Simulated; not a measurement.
**Vacancy hop by nudged elastic band: BaH₂**

The command:

```bash
dft run input.yaml --threads 4 --pin off --max-ram 8192MiB --backend cpu --events-out ev --progress --plain --runs-dir out
```

input.yaml:

```yaml
crystal:
  lattice:
    - [6.881753, 0.0, 0.0]
    - [0.0, 8.446156, 0.0]
    - [0.0, 0.0, 7.96184]
  atoms:
    - { symbol: H, position: [0.04198604, 0.12904533, 0.17591066] }
    - { symbol: H, position: [0.45620046, 0.37251349, 0.67381126] }
    - { symbol: H, position: [0.53752115, 0.12818986, 0.32475309] }
    - { symbol: H, position: [0.9559109, 0.37893223, 0.82672783] }
    - { symbol: Ba, position: [0.25576315, 0.12642941, 0.88772059] }
    - { symbol: Ba, position: [0.2392113, 0.37769369, 0.39011459] }
    - { symbol: Ba, position: [0.76348066, 0.12395607, 0.60903573] }
    - { symbol: Ba, position: [0.73790249, 0.37616336, 0.11219665] }
    - { symbol: H, position: [0.64327884, 0.12919188, 0.91184881] }
    - { symbol: H, position: [0.86008367, 0.37494949, 0.41436282] }
    - { symbol: H, position: [0.14562923, 0.12598908, 0.58775808] }
    - { symbol: H, position: [0.35604461, 0.37807674, 0.08818878] }
    - { symbol: H, position: [0.03512466, 0.62552554, 0.17470918] }
    - { symbol: H, position: [0.45804617, 0.87022447, 0.67696099] }
    - { symbol: H, position: [0.53889013, 0.62565754, 0.33077149] }
    - { symbol: H, position: [0.9570314, 0.87248889, 0.82979408] }
    - { symbol: Ba, position: [0.26292111, 0.62360586, 0.8869833] }
    - { symbol: Ba, position: [0.23935928, 0.87476265, 0.38803689] }
    - { symbol: Ba, position: [0.756783, 0.62735446, 0.61107535] }
    - { symbol: H, position: [0.64949824, 0.62618393, 0.91212703] }
    - { symbol: H, position: [0.85617412, 0.87144303, 0.41096807] }
    - { symbol: H, position: [0.15180889, 0.62343815, 0.58381251] }
    - { symbol: H, position: [0.34993265, 0.87252018, 0.08490376] }
kpoints:
  mp_grid: { grid: [2, 2, 2] }
magnetization:
  spin_polarized: false
scf:
  occupations: { method: gaussian, width: 0.1 }
hamiltonian:
  pseudopotentials: { kind: paw }
  xc: pbe
basis:
  ecutwfc: 420
neb:
  images: 5
  relax_end_points: true
  climbing: true
  f_tol: 0.05
  max_iterations: 40
  order_check: false
  final_atoms:
    - { symbol: H, position: [0.04198604, 0.12904533, 0.17591066] }
    - { symbol: H, position: [0.45620046, 0.37251349, 0.67381126] }
    - { symbol: H, position: [0.53752115, 0.12818986, 0.32475309] }
    - { symbol: H, position: [0.9559109, 0.37893223, 0.82672783] }
    - { symbol: Ba, position: [0.25576315, 0.12642941, 0.88772059] }
    - { symbol: Ba, position: [0.2392113, 0.37769369, 0.39011459] }
    - { symbol: Ba, position: [0.76348066, 0.12395607, 0.60903573] }
    - { symbol: Ba, position: [0.73790249, 0.37616336, 0.11219665] }
    - { symbol: H, position: [0.64327884, 0.12919188, 0.91184881] }
    - { symbol: H, position: [0.86008367, 0.37494949, 0.41436282] }
    - { symbol: H, position: [0.14562923, 0.12598908, 0.58775808] }
    - { symbol: H, position: [0.35604461, 0.37807674, 0.08818878] }
    - { symbol: H, position: [0.03512466, 0.62552554, 0.17470918] }
    - { symbol: H, position: [0.45804617, 0.87022447, 0.67696099] }
    - { symbol: H, position: [0.53889013, 0.62565754, 0.33077149] }
    - { symbol: H, position: [0.9570314, 0.87248889, 0.82979408] }
    - { symbol: Ba, position: [0.26292111, 0.62360586, 0.8869833] }
    - { symbol: Ba, position: [-0.2593901, 0.87876034, 0.10767454] }
    - { symbol: Ba, position: [0.756783, 0.62735446, 0.61107535] }
    - { symbol: H, position: [0.64949824, 0.62618393, 0.91212703] }
    - { symbol: H, position: [0.85617412, 0.87144303, 0.41096807] }
    - { symbol: H, position: [0.15180889, 0.62343815, 0.58381251] }
    - { symbol: H, position: [0.34993265, 0.87252018, 0.08490376] }
```

Origin of the cell: a database entry, scaled a little.

The cell is 1×2×1 cells of BaH2 with one Ba taken out; atom 18 (Ba) hops into the empty site, 4.09 Å away before the end points are relaxed. All atoms were shaken by about 0.02 Å first.

Output (shortened):

```
Warning: neb: disabling space-group detection — the band's intermediate images generally break the endpoint symmetry, so no spatial operation reduces the k-mesh or symmetrises the density, ex […]
Pseudopotentials: kind: paw
Pseudopotential: H, paw, valence charge 1, recommended cutoff 420 eV (normal), H.paw
Pseudopotential: Ba, paw, valence charge 10, recommended cutoff 420 eV (normal), Ba.paw
Functional definition: PBE
  exchange = pbe_x(kappa = kappa, mu = beta*pi^2/3)
  correlation = pbe_c(beta = beta)
parallel-image band execution: 2 concurrent image workers
NEB image 0
Crystal: 23 atoms, lattice volume = 462.777 Å³
Basis set: ecut = 420 eV, 9053 PW (Γ), exchange–correlation on 96×120×108 points (8 copies of the dense FFT grid, shifted against one another)
Bands: 66, of which v1, the nominal top of the filled ones, is band 43 counted from 1 (42 counted from 0)
[… 6 lines left out …]
Initial density: superposition of atomic densities (neutral atoms: chi_scale 0, normalization atom), corrected by the library's trained network
Functional: x = pbe(κ = 0.804, μ = 0.219515), c = pbe(β = 0.066725)
SCF iter   1: F=—  HF=-41905.239695 eV  Δρ=6.50e-3  dr2=5.30e-1  defer=110
SCF iter   2: F=—  HF=-41905.186457 eV  Δρ=4.02e-3  dr2=1.79e-1  defer=126
SCF iter   3: F=—  HF=-41905.167859 eV  Δρ=1.78e-3  dr2=2.33e-2  defer=126
[… 5 lines left out …]
SCF iter   9: F=—  HF=-41905.167707 eV  Δρ=1.12e-5  dr2=1.25e-6  defer=131
SCF iter  10: F=—  HF=-41905.167707 eV  Δρ=3.88e-6  dr2=1.54e-7  defer=131
SCF iter  11: F=-41905.167707 eV  HF=-41905.167707 eV  Δρ=1.63e-6  dr2=2.66e-8
Error: Image 6 of the NEB, an end point, was to be relaxed (`neb.relax_end_points`), and it reached no minimum within its limit of steps. Relax that end point by itself, and run the band from […]
  atom  22  H      0.003830    -0.001620     0.005416
  atom  23  H     -0.007556    -0.006264    -0.003491
  max |Σ_I F_I| component: 1.08e-4 eV/Å
  k-point 0: bands = ["-22.8768", "-22.8359", "-22.8343", "-22.7528", "-22.7129", "-22.5518", "-22.4068", "-8.4613", "-8.4243", "-8.3195", "-8.2421", "-8.2370", "-8.1963", "-8.1825", "-8.1166 […]
  k-point 1: bands = ["-22.8746", "-22.8361", "-22.8354", "-22.7532", "-22.7129", "-22.5524", "-22.4069", "-8.4965", "-8.3625", "-8.3207", "-8.2372", "-8.2190", "-8.2011", "-8.1610", "-8.0807 […]
  k-point 2: bands = ["-22.8661", "-22.8512", "-22.8292", "-22.7467", "-22.7195", "-22.5517", "-22.4072", "-8.3859", "-8.3146", "-8.2971", "-8.2279", "-8.1950", "-8.1678", "-8.1475", "-8.0777 […]
  k-point 7: bands = ["-22.8622", "-22.8423", "-22.8355", "-22.7483", "-22.7220", "-22.5510", "-22.4108", "-8.3785", "-8.3058", "-8.2974", "-8.2676", "-8.2383", "-8.2206", "-8.1689", "-8.1422 […]
Error: Image 6 of the NEB, an end point, was to be relaxed (`neb.relax_end_points`), and it reached no minimum within its limit of steps. Relax that end point by itself, and run the band from […]
```

The calculation stopped without meeting its thresholds.

Caveats: the k mesh is coarse if the cell is a metal; a small cell with a neutral vacancy and no spin, whose shape can make like sites unlike; the cell is held at a rescaled volume, and strain moves barriers; the hop was drawn among near neighbours and need not be the easiest path; few images and a loose tolerance, and neither the top nor the ends were tested for their order.

It ran for 3.6 min on 4 threads of Intel(R) Xeon(R) Platinum 8259CL CPU @ 2.50GHz (Skylake/Cascade Lake) (shared host), peak memory 1.3 GiB, from the program's own first density.
